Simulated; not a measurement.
**GdSi3 (AuCu3-type structure)**

Method: PBE+U (U_eff = 6 eV on Gd 4f), scalar-relativistic; collinear spin; PAW, 420 eV, 4×4×4 k-mesh, Gaussian smearing of 0.05 eV; PAW files: the program's generated set soft_2.

```
Gd Si
1.0
     4.16475    0.00000    0.00000
     0.00000    4.16475    0.00000
     0.00000    0.00000    4.16475
Gd Si
1 3
Cartesian
  0.0000 0.0000 0.0000
  0.0000 2.0824 2.0824
  2.0824 2.0824 0.0000
  2.0824 0.0000 2.0824
```

The start was a prototype's sites filled with these elements, not a measured cell.

Starting moments: Gd 7.7 μB on each such atom, all parallel.

The open shells were started in several ways at this geometry:
- carried from the relaxation
- from atoms, symmetry kept, no search for lower states
- from atoms, default search
- from atoms, wider search

Task: Do they end in different states?

Result: No. All 4 end within 0.5 meV/atom, with a gap of zero (metallic), spin moments Gd 7.04 μB and occupations Gd1 up: 1.00 1.00 1.00 1.00 1.00 1.00 1.00; Gd1 down: 0.00 0.00 0.00 0.01 0.01 0.01 0.01.

Spin–orbit coupling, which matters for such heavy elements, is left out. Site moments are of spin, integrated over atomic spheres. The k-mesh is coarse, so small energy differences aren't converged.

Cost: 5 of the runs behind this (inputs of 4 to 8 atoms) needed 2.1 s to 2.3 min of wall time each (median 2.6 s), on 2 threads of Arm Neoverse V2. Launch command: `dft run input.yaml --threads 2 --pin off --max-ram 2662MiB --backend cpu --events-out ev --progress --plain --runs-dir out`. The hosts were shared, and the program was a development build.
